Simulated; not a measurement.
Total density of states per atom from the unnamed program at the PBE level (PAW), in 0.25 eV bins, energy from the Fermi level:

(E (eV), states/eV/atom): (-7.85, 0.23); (-7.60, 0.24); (-7.35, 0.29); (-7.10, 0.56); (-6.85, 0.38); (-6.60, 0.36); (-6.35, 0.51); (-6.10, 0.58); (-5.85, 0.58); (-5.60, 0.75); (-5.35, 0.97); (-5.10, 0.74); (-4.85, 0.25); (-4.60, 0.31); (-4.35, 0.62); (-4.10, 0.81); (-3.85, 1.08); (-3.60, 0.48); (-3.35, 0.48); (-3.10, 0.51); (-2.85, 0.49); (-2.60, 0.43); (-2.35, 0.29); (-2.10, 0.18); (-1.85, 0.13); (-1.60, 0.20); (-1.35, 0.29); (-1.10, 0.30); (-0.85, 0.34); (-0.60, 0.28); (-0.35, 0.29); (-0.10, 0.31); (0.15, 0.31); (0.40, 0.32); (0.65, 0.38); (0.90, 0.40); (1.15, 0.48); (1.40, 0.58); (1.65, 0.60); (1.90, 0.61); (2.15, 0.66); (2.40, 0.79); (2.65, 0.96); (2.90, 0.97); (3.15, 1.03); (3.40, 1.03); (3.65, 0.85); (3.90, 1.23); (4.15, 0.65)

### Question
Which of these materials gives this?
(A) BP, Pm-3n (B on 6d, P on 6c)
(B) V2SiN, P6_3/mmc (V on 4f, Si on 2d, N on 2a)
(C) Ta2BN, R-3m (Ta on 6c, N on 3b, B on 3a)
(D) MoN, rock salt

### Answer
C, Ta2BN, R-3m (Ta on 6c, N on 3b, B on 3a). Within 0.5 eV of the Fermi level: Ta 5d 73 %, N 2p 14 %, B 2p 9 %. Projections are on Löwdin-orthogonalised atomic valence shells; empty p or d shells of many metals are not among them.

The start of the workflow was typed in or built on a structure type; neither database checked (COD, Materials Project) lists it. Its standing as an ambient phase is unchecked. Symmetry was held in the PBE relaxation; its stability against distortions is not shown here. The run is not spin-polarised. Spin–orbit coupling is left out wherever it is not named.

Potentials: the earlier of the program's two PAW sets.
